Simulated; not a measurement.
Input file for the program:

Input:
```yaml
crystal:
  lattice:
    - [4.3025967791, 0.0, 0.0]
    - [-2.1512983895, 3.7261581129, 0.0]
    - [0.0, 0.0, 7.1289172439]
  atoms:
    - { symbol: Sr, position: [0.3333333333, 0.6666666667, 0.25] }
    - { symbol: Sr, position: [0.6666666667, 0.3333333333, 0.75] }
kpoints:
  mp_grid: { grid: [11, 11, 6] }
  band_path:
    path:
      - [[0.0, 0.0, 0.0], [0.5, 0.0, 0.0], [0.3333333333, 0.3333333333, 0.0], [0.0, 0.0, 0.0], [0.0, 0.0, 0.5], [0.5, 0.0, 0.5], [0.3333333333, 0.3333333333, 0.5], [0.0, 0.0, 0.5]]  # Γ-M-K-Γ-A-L-H-A
      - [[0.5, 0.0, 0.5], [0.5, 0.0, 0.0]]  # L-M
      - [[0.3333333333, 0.3333333333, 0.5], [0.3333333333, 0.3333333333, 0.0]]  # H-K
    npoints: 12
hamiltonian:
  xc: r2scan
  pseudopotentials: { kind: paw }
scf:
  n_extra_bands: 8
  convergence: { dr2_threshold: 0.0000000001 }
  occupations: { method: gaussian, width: 0.1 }
checkpoint: { write: metal.run }
output:
  forces: true
  stress: true
  eigenvalues: true
  cutoff_correction: 700 eV
  dos:
    e_range: [-15.0, 12.0]
    de: 0.05
    nscf_kmesh: { grid: [17, 17, 9] }
    projected: { site_lists: { cell: [Sr] } }
```

Output (shortened):

```
Pseudopotential: Sr, paw, valence charge 10
Functional definition: r2SCAN
Crystal: 2 atoms, lattice volume = 114.292 Å³
Basis set: ecut = 500 eV, 2899 PW (Γ), exchange–correlation on 128×128×216 points (64 copies of the dense FFT grid, shifted against one another)
Bands: 18, of which v1, the nominal top of the filled ones, is band 10 counted from 1 (9 counted from 0)
Symmetry: 24 space group operations
Space group: P63/mmc (ITA 194), of the structure as read, at distance tolerance 4.9e-5 Å
k-points: 64 of 726
SCF iter   1: F=—  HF=-7110.188869 eV  |F-HF|=—  |Δ(HF+E_count)|=         —  Δρ=3.10e-3  dr2=2.30e-2  dr2_τ=4.06e-3  ethr=1.77e-3  ⟨swp⟩=8.3  Hψ=8477  notcnv=0  defer=1
preconditioner: auto → Kerker (q_TF=auto, 2.040 Å⁻¹)
SCF iter   2: F=—  HF=-7110.229985 eV  |F-HF|=—  |Δ(HF+E_count)|=   4.11e-2  Δρ=2.35e-3  dr2=1.24e-2  dr2_τ=1.68e-4  ethr=1.15e-4  ⟨swp⟩=2.8  Hψ=2616  notcnv=0  defer=148
SCF iter   3: F=—  HF=-7110.229657 eV  |F-HF|=—  |Δ(HF+E_count)|=   3.28e-4  Δρ=7.18e-4  dr2=1.44e-3  dr2_τ=1.80e-4  ethr=6.21e-5  ⟨swp⟩=2.0  Hψ=1362  notcnv=0  defer=148
SCF iter   4: F=—  HF=-7110.229425 eV  |F-HF|=—  |Δ(HF+E_count)|=   2.31e-4  Δρ=3.96e-4  dr2=5.51e-5  dr2_τ=9.04e-6  ethr=7.22e-6  ⟨swp⟩=2.8  Hψ=1518  notcnv=0  defer=148
SCF iter   5: F=—  HF=-7110.229445 eV  |F-HF|=—  |Δ(HF+E_count)|=   1.92e-5  Δρ=6.09e-5  dr2=2.74e-6  dr2_τ=5.35e-7  ethr=2.76e-7  ⟨swp⟩=2.0  Hψ=1151  notcnv=0  defer=148
SCF iter   6: F=—  HF=-7110.229447 eV  |F-HF|=—  |Δ(HF+E_count)|=   2.77e-6  Δρ=1.97e-5  dr2=1.89e-7  dr2_τ=9.93e-8  ethr=1.37e-8  ⟨swp⟩=3.0  Hψ=1718  notcnv=0  defer=148
SCF iter   7: F=—  HF=-7110.229445 eV  |F-HF|=—  |Δ(HF+E_count)|=   2.82e-6  Δρ=2.31e-6  dr2=4.31e-9  dr2_τ=1.56e-9  ethr=9.43e-10  ⟨swp⟩=3.0  Hψ=1595  notcnv=0  defer=148
SCF iter   8: F=—  HF=-7110.229445 eV  |F-HF|=—  |Δ(HF+E_count)|=   7.13e-9  Δρ=5.23e-7  dr2=3.93e-10  dr2_τ=3.47e-11  ethr=2.15e-11  ⟨swp⟩=2.8  Hψ=1744  notcnv=0  defer=148
SCF iter   9: F=-7110.229445 eV  HF=-7110.229445 eV  |F-HF|=5.46e-12  |Δ(HF+E_count)|=  1.60e-10  Δρ=1.87e-7  dr2=2.16e-11  dr2_τ=7.55e-12  ethr=1.00e-12  ⟨swp⟩=11.3  Hψ=5544  notcnv=0
SCF 1 converged in 9 iterations: F = -7110.229445 eV  dr2 = 2.16e-11
NSCF: frozen V_eff on 111 k-points
NSCF: frozen V_eff on 165 k-points
SCF converged after 9 iterations
Free energy (F): -7110.229445 eV
Harris-Foulkes:  -7110.229445 eV  (|F-HF|=5.46e-12)
Internal energy: -7110.221753 eV  (E = F + TS)
E sigma→0 (E₀):  -7110.225599 eV
Entropy (-TS):   -0.007691 eV (-3.846 meV/atom)
Estimated correction to a cutoff of 700 eV: -0.003127 eV
Fermi energy:    4.864081 eV
--- Per-component energies (eV) ---
  E_band       = -292.831087
  E_kinetic    = 483.202789
  E_local      = -1561.106777  (includes V_loc(G=0)·N_el)
  E_nonlocal   = 404.270516
  E_hartree    = 396.782865
  E_xc         = -321.936950
  E_vxc        = -348.019067  (∫ρ·V_xc dr)
  E_paw        = -5431.444450  (= ΣΔE_a)
  E_vpaw       = -83.400649  (= ΣTr[D̂ρ^β])
  E_aug_tail   = -0.000001  (compensation charges beyond the density's cutoff)
  E_vtau       = 18.656386  (kinetic-family band-sum trace: ∫τ·v_τ [+ j·A + Jᵃ·Aᵃ] dr)
  E_ewald      = -1079.697672
  E_core_change = -0.292073  (= ΣΔE_core)
  E_smearing   = -0.007691  (= −TS)
  E_closure    = 0.000000  (closes the sum)
  Σ components = -7110.229445   (vs F -7110.229445, Δ=0.00e0)
  [band-id]    e_kinetic+e_local+e_nonlocal+2·e_hartree+e_vxc+e_vpaw+e_augmentation_tail+e_vtau = -292.831076   (vs E_band -292.831087, Δ=1.11e-5)
--- Forces (eV/Å), atoms counted from 1 ---
  atom   1  Sr     0.00000000     0.00000000     0.00000000
  atom   2  Sr     0.00000000     0.00000000     0.00000000
  max |Σ_I F_I| component: 1.85e-17 eV/Å
--- Stress (GPa, compression-positive) ---
       -0.000178       0.000000       0.000000
        0.000000      -0.000178       0.000000
        0.000000       0.000000      -0.000537
  P = ⅓ Tr σ = -0.0003 GPa (-0.003 kbar)
--- Band table (eV; the first three rows and the last of 64) ---
  k-point 0: bands = ["-33.1859", "-33.1739", "-14.6181", "-14.4770", "-14.4770", "-14.4542", "-14.4542", "-14.4428", "1.0350", "3.7264", "4.6773", "7.3874", "7.4554", "7.4554", "7.8701", "7.8701", "8.4595", "8.4595"]
  k-point 1: bands = ["-33.1851", "-33.1747", "-14.6066", "-14.4754", "-14.4754", "-14.4558", "-14.4558", "-14.4549", "1.1465", "3.3066", "5.0487", "7.2231", "7.4254", "7.4254", "7.7860", "7.7860", "8.6138", "8.6138"]
  k-point 2: bands = ["-33.1829", "-33.1769", "-14.5752", "-14.4876", "-14.4713", "-14.4713", "-14.4599", "-14.4599", "1.4716", "2.6239", "5.6365", "6.7944", "7.4054", "7.4054", "7.6130", "7.6130", "8.9782", "8.9782"]
  k-point 63: bands = ["-33.1697", "-33.1697", "-14.5998", "-14.5998", "-14.5582", "-14.5582", "-14.4802", "-14.4802", "4.8007", "4.8007", "5.1306", "5.1306", "5.5609", "5.5609", "7.9164", "7.9164", "9.4701", "9.4701"]
```

Cost: roughly 50 core-seconds on shared cores.

Space group P6_3/mmc (hcp (Mg type)). The first step of the workflow began from a Materials Project structure, measured or hypothetical; the Crystallography Open Database files this formula in space group No. 194, but the cells were not matched. It is not the phase usual at ambient conditions (space group No. 225). Symmetry was held in the r²SCAN relaxation; its stability against distortions is not shown here. Scalar-relativistic: spin–orbit coupling is off unless named, which matters more the heavier the elements.

Potentials: the later of the program's two PAW sets.

The program is a plane-wave DFT code.
